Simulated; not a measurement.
Input file for the program:

Input:
```yaml
crystal:
  lattice:
    - [2.6050016555, 0.0, 0.0]
    - [-1.3025008277, 2.2559976105, 0.0]
    - [0.0, 0.0, 2.801]
  atoms:
    - { symbol: C, position: [0.5, 0.0, 0.0] }
    - { symbol: C, position: [0.0, 0.5, 0.6666666667] }
    - { symbol: C, position: [0.5, 0.5, 0.3333333333] }
kpoints:
  mp_grid: { grid: [10, 10, 9] }
basis: { xc_grid: 2 }
hamiltonian:
  xc: pbe
  pseudopotentials: { kind: paw }
scf:
  occupations: { method: gaussian, width: 0.05 }
relax:
  f_tol: 0.02
  max_steps: 150
  cell: {}
output: { eigenvalues: true }
```

Output (shortened):

```
Pseudopotential: C, paw, valence charge 4
Functional definition: PBE
Crystal: 3 atoms, lattice volume = 16.461 Å³
Basis set: ecut = 420 eV, 327 PW (Γ), exchange–correlation on 36×36×40 points (8 copies of the dense FFT grid, shifted against one another)
Bands: 10, of which v1, the nominal top of the filled ones, is band 6 counted from 1 (5 counted from 0)
Symmetry: 12 space group operations
Space group: P6222 (ITA 180), of the structure as read, at distance tolerance 2.5e-5 Å
k-points: 70 of 900 (time reversal used)
SCF iter   1: F=—  HF=-749.072013 eV  |F-HF|=—  |Δ(HF+E_count)|=         —  Δρ=5.78e-3  dr2=2.74e-3  ethr=1.77e-3  ⟨swp⟩=5.2  Hψ=4103  notcnv=0
preconditioner: auto → none
SCF iter   2: F=—  HF=-749.071374 eV  |F-HF|=—  |Δ(HF+E_count)|=   6.39e-4  Δρ=2.48e-3  dr2=4.25e-4  ethr=2.29e-5  ⟨swp⟩=1.8  Hψ=1535  notcnv=0
SCF iter   3: F=—  HF=-749.071376 eV  |F-HF|=—  |Δ(HF+E_count)|=   2.79e-6  Δρ=2.89e-4  dr2=2.41e-6  ethr=3.54e-6  ⟨swp⟩=2.0  Hψ=1120  notcnv=0
SCF iter   4: F=—  HF=-749.071370 eV  |F-HF|=—  |Δ(HF+E_count)|=   6.67e-6  Δρ=5.01e-5  dr2=8.41e-8  ethr=2.01e-8  ⟨swp⟩=2.4  Hψ=1138  notcnv=0
iter 5 did not close the SCF: its close was put off for the readings that it lacked (scf_convergence_deferred on its scf_iter line)
SCF iter   5: F=-749.071370 eV  HF=-749.071370 eV  |F-HF|=1.93e-11  |Δ(HF+E_count)|=   1.40e-7  Δρ=1.63e-6  dr2=1.72e-10  ethr=7.00e-10  ⟨swp⟩=2.3  Hψ=1084  notcnv=0
SCF iter   6: F=-749.071370 eV  HF=-749.071370 eV  |F-HF|=1.14e-13  |Δ(HF+E_count)|=  8.87e-12  Δρ=1.04e-7  dr2=1.21e-12  ethr=1.43e-12  ⟨swp⟩=1.2  Hψ=2285  notcnv=0
SCF 1 converged in 6 iterations: F = -749.071370 eV  dr2 = 1.21e-12
relax step   1: F+E_penalty+E_count = -749.07136982 eV  Δ(F+E_penalty+E_count) = +0.000e0 eV  max|allowed force component| = 3.701e-16 eV/Å  Δτ_max = 0.0000 Å  P = +0.036 GPa  Ω = 16.461 Å³  (6 SCF iters, dr2 threshold 1.00e-7 eV, accepted)
Crystal: 3 atoms, lattice volume = 16.463 Å³
iter 1 solved again at ethr=1.90e-9 eV; its pass at ethr=3.10e-3 eV (dr2=2.28e-7 eV) is discarded
SCF iter   1: F=—  HF=-749.071370 eV  |F-HF|=—  |Δ(HF+E_count)|=         —  Δρ=5.41e-5  dr2=2.02e-7  ethr=1.90e-9  ⟨swp⟩=2.1  Hψ=5347  notcnv=0
preconditioner: auto → none
iter 2 did not close the SCF: its close was put off for the readings that it lacked (scf_convergence_deferred on its scf_iter line)
SCF iter   2: F=-749.071360 eV  HF=-749.071360 eV  |F-HF|=1.09e-8  |Δ(HF+E_count)|=   9.53e-6  Δρ=2.59e-5  dr2=3.99e-8  ethr=1.68e-9  ⟨swp⟩=1.0  Hψ=700  notcnv=0
iter 3 did not close the SCF: its close was put off for the readings that it lacked (scf_convergence_deferred on its scf_iter line)
SCF iter   3: F=-749.071360 eV  HF=-749.071360 eV  |F-HF|=1.42e-10  |Δ(HF+E_count)|=   1.16e-8  Δρ=2.21e-6  dr2=2.83e-10  ethr=3.33e-10  ⟨swp⟩=1.9  Hψ=1057  notcnv=0
iter 4 did not close the SCF: its close was put off for the readings that it lacked (scf_convergence_deferred on its scf_iter line)
SCF iter   4: F=-749.071360 eV  HF=-749.071360 eV  |F-HF|=6.82e-13  |Δ(HF+E_count)|=  1.48e-10  Δρ=1.86e-7  dr2=1.43e-12  ethr=2.36e-12  ⟨swp⟩=2.0  Hψ=1099  notcnv=0
iter 5 did not close the SCF: its close was put off for the readings that it lacked (scf_convergence_deferred on its scf_iter line)
SCF iter   5: F=-749.071360 eV  HF=-749.071360 eV  |F-HF|=3.41e-13  |Δ(HF+E_count)|=  7.96e-13  Δρ=1.02e-8  dr2=9.51e-15  ethr=1.00e-12  ⟨swp⟩=1.0  Hψ=700  notcnv=0
SCF iter   6: F=-749.071360 eV  HF=-749.071360 eV  |F-HF|=3.41e-13  |Δ(HF+E_count)|=    0.00e0  Δρ=9.54e-10  dr2=4.09e-17  ethr=1.00e-12  ⟨swp⟩=1.0  Hψ=1680  notcnv=0
SCF 2 converged in 6 iterations: F = -749.071360 eV  dr2 = 4.09e-17
relax step   2: F+E_penalty+E_count = -749.07136034 eV  Δ(F+E_penalty+E_count) = +9.479e-6 eV  max|allowed force component| = 1.163e-15 eV/Å  Δτ_max = 0.0000 Å  P = -0.007 GPa  Ω = 16.463 Å³  energy of the carried Pulay correction = -1.354e-5 eV  (6 SCF …
Crystal: 3 atoms, lattice volume = 16.462 Å³
iter 1 solved again at ethr=2.09e-10 eV; its pass at ethr=3.10e-3 eV (dr2=2.50e-8 eV) is discarded
SCF iter   1: F=—  HF=-749.071376 eV  |F-HF|=—  |Δ(HF+E_count)|=         —  Δρ=1.83e-5  dr2=2.20e-8  ethr=2.09e-10  ⟨swp⟩=2.1  Hψ=5351  notcnv=0
preconditioner: auto → none
iter 2 did not close the SCF: its close was put off for the readings that it lacked (scf_convergence_deferred on its scf_iter line)
SCF iter   2: F=-749.071366 eV  HF=-749.071366 eV  |F-HF|=1.35e-9  |Δ(HF+E_count)|=   9.52e-6  Δρ=8.81e-6  dr2=4.48e-9  ethr=1.83e-10  ⟨swp⟩=2.0  Hψ=1086  notcnv=0
iter 3 did not close the SCF: its close was put off for the readings that it lacked (scf_convergence_deferred on its scf_iter line)
SCF iter   3: F=-749.071366 eV  HF=-749.071366 eV  |F-HF|=2.08e-11  |Δ(HF+E_count)|=   1.62e-9  Δρ=7.04e-7  dr2=2.09e-11  ethr=3.73e-11  ⟨swp⟩=2.0  Hψ=1120  notcnv=0
iter 4 did not close the SCF: its close was put off for the readings that it lacked (scf_convergence_deferred on its scf_iter line)
SCF iter   4: F=-749.071366 eV  HF=-749.071366 eV  |F-HF|=2.27e-13  |Δ(HF+E_count)|=  1.99e-11  Δρ=3.07e-8  dr2=5.28e-14  ethr=1.00e-12  ⟨swp⟩=1.0  Hψ=700  notcnv=0
iter 5 did not close the SCF: its close was put off for the readings that it lacked (scf_convergence_deferred on its scf_iter line)
SCF iter   5: F=-749.071366 eV  HF=-749.071366 eV  |F-HF|=0.00e0  |Δ(HF+E_count)|=  2.27e-13  Δρ=4.50e-9  dr2=7.58e-16  ethr=1.00e-12  ⟨swp⟩=1.0  Hψ=700  notcnv=0
SCF iter   6: F=-749.071366 eV  HF=-749.071366 eV  |F-HF|=0.00e0  |Δ(HF+E_count)|=    0.00e0  Δρ=1.10e-9  dr2=5.77e-17  ethr=1.00e-12  ⟨swp⟩=1.0  Hψ=1680  notcnv=0
SCF 3 converged in 6 iterations: F = -749.071366 eV  dr2 = 5.77e-17
relax step   3: F+E_penalty+E_count = -749.07136611 eV  Δ(F+E_penalty+E_count) = -5.773e-6 eV  max|allowed force component| = 4.256e-16 eV/Å  Δτ_max = 0.0000 Å  P = +0.006 GPa  Ω = 16.462 Å³  energy of the carried Pulay correction = -9.360e-6 eV  (6 SCF …
Crystal: 3 atoms, lattice volume = 16.462 Å³
iter 1 solved again at ethr=2.27e-8 eV; its pass at ethr=3.10e-3 eV (dr2=2.72e-6 eV) is discarded
SCF iter   1: F=—  HF=-749.071361 eV  |F-HF|=—  |Δ(HF+E_count)|=         —  Δρ=1.85e-6  dr2=6.71e-11  ethr=2.27e-8  ⟨swp⟩=3.2  Hψ=6264  notcnv=0
preconditioner: auto → none
SCF iter   2: F=—  HF=-749.071353 eV  |F-HF|=—  |Δ(HF+E_count)|=   8.29e-6  Δρ=9.76e-7  dr2=1.93e-11  ethr=1.00e-12  ⟨swp⟩=3.0  Hψ=1310  notcnv=0
iter 3 did not close the SCF: its close was put off for the readings that it lacked (scf_convergence_deferred on its scf_iter line)
SCF iter   3: F=-749.071353 eV  HF=-749.071353 eV  |F-HF|=1.82e-12  |Δ(HF+E_count)|=  7.05e-11  Δρ=1.29e-7  dr2=5.48e-13  ethr=1.00e-12  ⟨swp⟩=1.1  Hψ=721  notcnv=0
iter 4 did not close the SCF: its close was put off for the readings that it lacked (scf_convergence_deferred on its scf_iter line)
SCF iter   4: F=-749.071353 eV  HF=-749.071353 eV  |F-HF|=4.55e-13  |Δ(HF+E_count)|=  1.59e-12  Δρ=5.58e-8  dr2=1.05e-13  ethr=1.00e-12  ⟨swp⟩=1.0  Hψ=700  notcnv=0
iter 5 did not close the SCF: its close was put off for the readings that it lacked (scf_convergence_deferred on its scf_iter line)
SCF iter   5: F=-749.071353 eV  HF=-749.071353 eV  |F-HF|=3.41e-13  |Δ(HF+E_count)|=  3.41e-13  Δρ=3.24e-9  dr2=4.13e-16  ethr=1.00e-12  ⟨swp⟩=1.0  Hψ=700  notcnv=0
iter 6 did not close the SCF: its close was put off for the readings that it lacked (scf_convergence_deferred on its scf_iter line)
SCF iter   6: F=-749.071353 eV  HF=-749.071353 eV  |F-HF|=0.00e0  |Δ(HF+E_count)|=  1.14e-13  Δρ=2.62e-9  dr2=1.67e-16  ethr=1.00e-12  ⟨swp⟩=1.0  Hψ=700  notcnv=0
SCF iter   7: F=-749.071353 eV  HF=-749.071353 eV  |F-HF|=2.27e-13  |Δ(HF+E_count)|=    0.00e0  Δρ=7.96e-10  dr2=1.93e-17  ethr=1.00e-12  ⟨swp⟩=1.9  Hψ=1863  notcnv=0
SCF 4 converged in 7 iterations: F = -749.071353 eV  dr2 = 1.93e-17
relax step   4: F+E_penalty+E_count = -749.07135268 eV  Δ(F+E_penalty+E_count) = +1.343e-5 eV  max|allowed force component| = 3.762e-16 eV/Å  Δτ_max = 0.0000 Å  P = +0.006 GPa  Ω = 16.462 Å³  stress off target by 6.80e-3 GPa  SCF on the basis re-selected at …
basis re-selected at this cell: Δ(F+E_penalty+E_count) = +1.343e-5 eV, ΔP = +0.000 GPa vs the last step
the relaxation is at rest under the 12 symmetry operations that the run kept from its start: a minimum is not shown …
SCF converged after 7 iterations
Stability not checked: this state was not tested for a lower state beside it, because too few of the mixer's solves of this state at the end of the SCF gave a …
Free energy (F): -749.071353 eV
Harris-Foulkes:  -749.071353 eV  (|F-HF|=2.27e-13)
Internal energy: -749.071353 eV  (E = F + TS)
E sigma→0 (E₀):  -749.071353 eV
Fermi energy:    15.556939 eV
--- Per-component energies (eV) ---
  E_band       = 64.072595
  E_kinetic    = 271.441675
  E_local      = -143.590182  (includes V_loc(G=0)·N_el)
  E_nonlocal   = 79.840847
  E_hartree    = 27.664946
  E_xc         = -145.126406
  E_vxc        = -180.192734  (∫ρ·V_xc dr)
  E_paw        = -296.691900  (= ΣΔE_a)
  E_vpaw       = -18.756928  (= ΣTr[D̂ρ^β])
  E_aug_tail   = 0.000025  (compensation charges beyond the density's cutoff)
  E_ewald      = -542.610359
  E_smearing   =  0.000000  (= −TS)
  E_closure    =  0.000000  (closes the sum)
  Σ components = -749.071353   (vs F -749.071353, Δ=0.00e0)
  [band-id]    e_kinetic+e_local+e_nonlocal+2·e_hartree+e_vxc+e_vpaw+e_augmentation_tail = 64.072595   (vs E_band 64.072595, Δ=1.48e-8)
--- Forces (eV/Å), atoms counted from 1 ---
  atom   1  C      0.00000000     0.00000000     0.00000000
  atom   2  C      0.00000000     0.00000000     0.00000000
  atom   3  C      0.00000000     0.00000000     0.00000000
  max |Σ_I F_I| component: 4.07e-16 eV/Å
--- Stress (GPa, compression-positive) ---
        0.006799       0.000000       0.000000
        0.000000       0.006799       0.000000
        0.000000       0.000000       0.003867
  P = ⅓ Tr σ = 0.0058 GPa (0.058 kbar)
--- Band table (eV; the first three rows and the last of 70) ---
  k-point 0: bands = ["-7.8106", "6.6078", "6.6078", "8.0692", "12.7725", "12.7725", "21.4726", "21.4726", "24.0213", "24.3844"]
  k-point 1: bands = ["-7.6197", "3.8638", "8.2585", "9.3257", "12.7007", "12.9823", "21.1368", "22.0992", "22.1172", "23.8429"]
  k-point 2: bands = ["-7.0478", "1.2723", "8.8170", "11.7467", "12.7688", "13.1889", "20.0935", "21.0840", "22.8772", "23.3868"]
  k-point 69: bands = ["0.8565", "2.2763", "2.6381", "4.0598", "6.1210", "7.7170", "22.6969", "23.9760", "24.6821", "24.8881"]
--- Relaxed structure (3 steps of the walk, 3 accepted, 1 SCFs on fresh bases) ---
  F+E_penalty+E_count = -749.07135268 eV   max|allowed force component| = 3.762e-16 eV/Å   (the final SCF, on the basis selected at the relaxed cell)
  cell:  # Å, volume = 16.4621 Å³
    - [2.605385743924243, -2.887175876066367e-11, 0.0]
    - [-1.3026928719371178, 2.256330240910649, 0.0]
    - [0.0, 0.0, 2.8003426118987105]
  atoms:
    - { symbol: C, position: [0.5, 0.0, 0.0] }
    - { symbol: C, position: [-2.7756243710666784e-17, 0.4999999999999999, 0.6666666666666666] }
    - { symbol: C, position: [0.4999999999999999, 0.4999999999999999, 0.3333333333333333] }
```

Cost: very roughly 7 core-seconds on shared cores.

Space group P6_222. The start of the workflow was typed in or built on a structure type; neither database checked (COD, Materials Project) lists it. It is not the phase usual at ambient conditions (space group No. 194, 227). The cell was relaxed with PBE under the symmetry of its start; whether a distortion lowers the energy is not shown.

Potentials: the later of the program's two PAW sets.

The program is a plane-wave DFT code.
